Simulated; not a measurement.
IrC:
```yaml
crystal:
  lattice:
    - [3.01568, 0.00000, 0.00000]
    - [-1.50784, 2.61165, 0.00000]
    - [0.00000, 0.00000, 2.64341]
  atoms:
    - { symbol: Ir, position: [0.00000, 0.00000, 0.00000] }
    - { symbol: C, position: [0.33333, 0.66667, 0.50000] }
```

Relaxed with PBEsol. Special points in fractions of this cell's reciprocal vectors: Γ (0.000, 0.000, 0.000); M (0.500, 0.000, 0.000); K (0.333, 0.333, 0.000); A (0.000, 0.000, 0.500); L (0.500, 0.000, 0.500); H (0.333, 0.333, 0.500).

Problem. List the band energies nearest the Fermi level at these points for plane-wave PAW PBEsol with spin–orbit coupling.

Solution. In eV from the Fermi level; about four levels below and three above (degenerate sets whole), none deeper than 8.9 eV; points with the same levels are listed once.

| k | below | above |
|---|---|---|
| Γ | -1.20 -1.20 -0.48 -0.48 | 2.80 2.80 2.96 2.96 |
| M | -0.87 -0.87 -0.18 -0.18 | 4.09 4.09 8.51 8.51 |
| K | -2.33 -2.27 -0.81 -0.03 | 4.85 5.16 11.34 11.35 |
| A | -4.29 -4.29 -3.47 -3.47 | 0.85 0.85 1.65 1.65 |
| L | -2.21 -2.21 -1.06 -1.06 | 0.09 0.09 2.57 2.57 |
| H | -3.76 -3.08 -0.69 -0.50 | 1.23 1.51 2.06 |

Space group P-6m2. The start of the workflow was typed in or built on a structure type; neither database checked (COD, Materials Project) lists it. Whether it is the stable phase at ambient conditions was not checked. The PBEsol relaxation kept the symmetry of its start. At this level the phase is dynamically unstable (imaginary phonons). No spin polarisation was allowed. Its formation energy is positive at this level, so the cell may be metastable or incomplete.

Potentials: the earlier of the program's two PAW sets. The files were generated under PBE; for other functionals the program regenerates the frozen cores, and for LDA and PBEsol the local potential too.
